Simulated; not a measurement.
## Run, Ga2CoSe4

input.yaml

```yaml
crystal:
  lattice:
    - [3.797691, 0.0, 0.0]
    - [-1.898846, 3.288901, 0.0]
    - [0.0, 0.0, 12.530095]
  atoms:
    - { symbol: Co, position: [0.0, 0.0, 0.5] }
    - { symbol: Ga, position: [0.3333, 0.6667, 0.2092] }
    - { symbol: Ga, position: [0.6667, 0.3333, 0.7908] }
    - { symbol: Se, position: [0.3333, 0.6667, 0.8694] }
    - { symbol: Se, position: [0.6667, 0.3333, 0.1306] }
    - { symbol: Se, position: [0.3333, 0.6667, 0.3927] }
    - { symbol: Se, position: [0.6667, 0.3333, 0.6073] }
  symmetry: { tolerance: 0.0003 }
kpoints:
  mp_grid: { grid: [10, 10, 3], shift: [0, 0, 0] }
magnetization:
  spin_polarized: false
scf:
  occupations: { method: fermi_dirac }
  lower_state_search: "off"
  max_iter: 200
hamiltonian:
  pseudopotentials: { kind: paw }
  xc: pbe
basis:
  ecutwfc: 420
  fft_grid_basis: typed
output:
  forces: true
  stress: true
  eigenvalues: true
  bader: true
  populations: true
  elf: true
  write_potential: true
  volumetric_format: npy
  dos:
    e_range: [-12, 8]
    de: 0.05
    projected: { site_lists: { Co: [Co], Ga: [Ga], Se: [Se] } }
checkpoint:
  read: saved_state
```

The saved state is an earlier solution for the same cell, perhaps on another mesh. 

Output (shortened):

```
Warning: the atoms were moved onto the symmetric positions of the space group found under crystal.symmetry.tolerance 3.0e-4 (fractional; no operation is sought that the atoms, as they stand in a round, miss by more than twice it, and no atom is moved by as much as it), and the run uses the moved positions.
Pseudopotentials: kind: paw
Pseudopotential: Co, paw, valence charge 17, recommended cutoff 420 eV (normal), Co.paw
Pseudopotential: Ga, paw, valence charge 13, recommended cutoff 420 eV (normal), Ga.paw
Pseudopotential: Se, paw, valence charge 16, recommended cutoff 420 eV (normal), Se.paw
Functional definition: PBE
  exchange = pbe_x(kappa = kappa, mu = beta*pi^2/3)
  correlation = pbe_c(beta = beta)
Crystal: 7 atoms, lattice volume = 156.504 Å³
Basis set: ecut = 420 eV, 3041 PW (Γ), exchange–correlation on 54×54×180 points (8 copies of the dense FFT grid, shifted against one another)
Bands: 65, of which v1, the nominal top of the filled ones, is band 54 counted from 1 (53 counted from 0)
Symmetry: 12 space group operations
Space group: P-3m1 (ITA 164), of the structure as read, at distance tolerance 1.6e-3 Å
k-points: 36 of 300
Initial density: read from a saved state, or passed on in memory by an earlier SCF of this step, an earlier step, the calling program or the single point that the run made first
Functional: x = pbe(κ = 0.804, μ = 0.2195), c = pbe(β = 0.0667)
Free energy (F): -34570.8928 eV
Harris-Foulkes:  -34570.8928 eV  (|F-HF|=1.59e-8)
Internal energy: -34570.7458 eV  (E = F + TS)
E sigma→0 (E₀):  -34570.8193 eV
Entropy (-TS):   -0.1469 eV (-20.989 meV/atom)
Fermi energy:    9.3584 eV
--- Per-component energies (eV) ---
  E_band       = -2031.0175
  E_kinetic    = 1156.8886
  E_local      = -19391.2583  (includes V_loc(G=0)·N_el)
  E_nonlocal   = -1068.3264
  E_hartree    = 9213.5496
  E_xc         = -712.2006
  E_vxc        = -711.4632  (∫ρ·V_xc dr)
  E_paw        = -13143.4279  (= ΣΔE_a)
  E_vpaw       = -443.9324  (= ΣTr[D̂ρ^β])
  E_aug_tail   = -0.0025  (compensation charges beyond the density's cutoff)
  E_ewald      = -10625.9682
  E_smearing   = -0.1469  (= −TS)
--- Stress (GPa, compression-positive) ---
        1.6802       0.0000       0.0000
        0.0000       1.6802       0.0000
        0.0000       0.0000       4.3776
  P = ⅓ Tr σ = 2.5794 GPa (25.794 kbar)
--- Löwdin populations: 7 sites ---
  site symbol       q [e]
     0     Co     16.4517
     1     Ga     12.8185
     2     Ga     12.8185
     3     Se     16.0411
     4     Se     16.0411
     5     Se     16.2311
     6     Se     16.2311
  spilling = 0.0034 (of n_electrons = 107.0000)
--- Bader charges: 7 sites ---
  site symbol  charge [e]  shift [e]
     0     Co      0.5422     0.0078
     1     Ga      0.9613     0.0029
     2     Ga      0.9613     0.0029
     3     Se     -0.6804     0.0017
     4     Se     -0.6804     0.0017
     5     Se     -0.5520     0.0027
     6     Se     -0.5520     0.0027
```

Total energies depend on the potentials used, so only differences within one code and one set of settings carry meaning.

Origin: a known structure type with other elements, at an estimated volume, so it need not be a known compound. Caveats: no spin polarisation, so a magnetic state may lie lower; atoms or cell far from equilibrium.

Run time: the run behind this (7 atoms in its input) needed 59 s (wall time) on one thread (processor not recorded). The program was a development build.
